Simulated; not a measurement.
MgO (rock salt, Fm-3m) at seven volumes, PBE (plane waves, PAW), scaled uniformly. One row is withheld.

```
V (Å³/atom)  P (GPa)  gap on the k-mesh (eV)
-----------  -------  ----------------------
8.757          17.04                    5.40
9.045          10.45                    5.06
9.334           4.81                    4.75
9.623          -0.02                    4.46
9.911          -4.16                    4.19
10.200         -7.72                    3.94
10.489             ?                       ?
```

### Question
Fit the shown pressures and predict the withheld one.

### Answer
P = (3/2)B₀(x^(7/2) − x^(5/2))[1 + (3/4)(B′ − 4)(x − 1)] with x = (V₀/V)^(2/3). Least squares on the six rows gives V₀ = 9.621 Å³/atom, B₀ = 149 GPa, B′ = 4.12. At V = 10.489, x = 0.9440 and P = -10.78 GPa. The run itself gave -10.77 GPa.

### Question
Do the same for the gap.

### Answer
A parabola in y = ln(V/V₀) gives E_g = 4.46 + (-9.3)y + (7)y² eV; at y = 0.0864 that is 3.71 eV. The run gave 3.70 eV.

Symmetry was held in the PBE relaxation.

Potentials: the later of the program's two PAW sets.
